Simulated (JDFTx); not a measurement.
```json
{
  "surface": "LiTl(100), Li outermost, slab composition Li3Tl2",
  "bulk": "LiTl, Pm-3m, lattice of mp-934 (not re-optimised)",
  "slab": "5 atoms in 5 planes, 1x1, 6.5 Å between the outermost planes",
  "in-plane cell": "3.440 × 3.440 Å, 11.83 Å²",
  "cell_height": "22.9 Å",
  "sampling": "6×6×1 k mesh, Fermi smearing 0.01 Ha, no spin polarisation"
}
```

Whether this polymorph is the ambient one wasn't checked.

Profiles through the double layer of this slab, charged, in CANDLE, water, 1 M NaF; PBE, GBRV ultrasoft potentials, plane waves to 20/100 Ha, JDFTx (a modified build). z is the height above the outermost atoms, φ the plane-averaged electrostatic potential energy of an electron (zero in the bulk liquid), ρ_b the bound charge of solvent and ions, s the cavity shape function (0 in the solid, 1 in the liquid).

```tsv
z (Å)	n (e/Å³)	s	φ (eV)	ρ_b (10⁻³ e/Å³)
0.95	0.0051	0.02	-0.855	-33.82
1.42	0.0010	0.20	-0.266	-11.87
1.88	0.0002	0.49	-0.185	-1.01
2.35	0.0000	0.79	-0.148	-0.31
2.82	0.0000	0.98	-0.125	-0.12
3.29	0.0000	1.00	-0.107	-0.06
3.75	0.0000	1.00	-0.092	-0.05
4.22	0.0000	1.00	-0.079	-0.05
4.69	0.0000	1.00	-0.068	-0.04
5.16	0.0000	1.00	-0.058	-0.03
5.62	0.0000	1.00	-0.050	-0.03
6.09	0.0000	1.00	-0.043	-0.03
6.56	0.0000	1.00	-0.037	-0.02
7.02	0.0000	1.00	-0.031	-0.02
7.49	0.0000	1.00	-0.027	-0.02
7.96	0.0000	1.00	-0.023	-0.01
```

**Question.** Is the electrode positively or negatively charged, and roughly by how much?

**Answer.** Positively: σ = 40.1 μC/cm² per face. The liquid's bound charge is of the opposite sign overall, and far from the surface φ decays with the screening length (3.0 Å).
